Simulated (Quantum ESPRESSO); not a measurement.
```
Sr2BrF2I
1.0
    4.25028     0.00000     0.00000
    0.00000     4.25028     0.00000
    0.00000     0.00000     8.34988
Sr I Br F
2 1 1 2
Direct
  0.00000   0.50000   0.84789
  0.50000   0.00000   0.17485
  0.50000   0.00000   0.64637
  0.00000   0.50000   0.32077
  0.50000   0.50000   0.00506
  0.00000   0.00000   0.00506
```
The cell was made here from a computed Materials Project entry: one of 2 Br replaced by I, cell and atoms relaxed (PBE without dispersion, pw.x of a modified build of Quantum ESPRESSO, symmetry kept). The parent is SrBrF in P4/nmm; whether this form has been observed was not checked. The swapped cell is a model, not a known phase. Stability against distortions was not tested. The layers lie 2.7 Å apart; this gap hangs on dispersion, and neither it nor the stacking was checked against the measured crystal.

A lattice sum over point charges, one formal value an element (Sr +2, Br -1, F -1, I -1), with no Sternheimer factor, costs far less than a self-consistent run. Taken along the main axis of each site's self-consistent tensor, it gives:

| site | V along that axis, point charges (a.u.) |
|---|---|
| Sr1 (atom 1) | -0.001 |
| Sr2 (atom 2) | 0.001 |
| I (atom 3) | 0.000 |
| Br (atom 4) | -0.011 |
| F (atoms 5, 6) | -0.001 |

**Question.** How do the values of the PAW reconstruction of the field gradient on a scalar-relativistic PBE ground state (Quantum ESPRESSO, JTH datasets) compare?

**Answer.** 
```json
[
 {"site": "Sr1", "Vzz, PAW (a.u.)": "0.327", "PAW over point charges": "–"},
 {"site": "Sr2", "Vzz, PAW (a.u.)": "0.339", "PAW over point charges": "–"},
 {"site": "I", "Vzz, PAW (a.u.)": "-0.030", "PAW over point charges": "–"},
 {"site": "Br", "Vzz, PAW (a.u.)": "-0.812", "PAW over point charges": "72"},
 {"site": "F", "Vzz, PAW (a.u.)": "0.036", "PAW over point charges": "–"}
]
```
  Cores are frozen. Against all-electron runs on small test molecules, this scheme's |Vzz| missed by −5 % on Br, −6 to +4 % (−29 % in KF) on F. Sr, I had no test against all-electron runs. Spin–orbit coupling is left out, a limit on I.
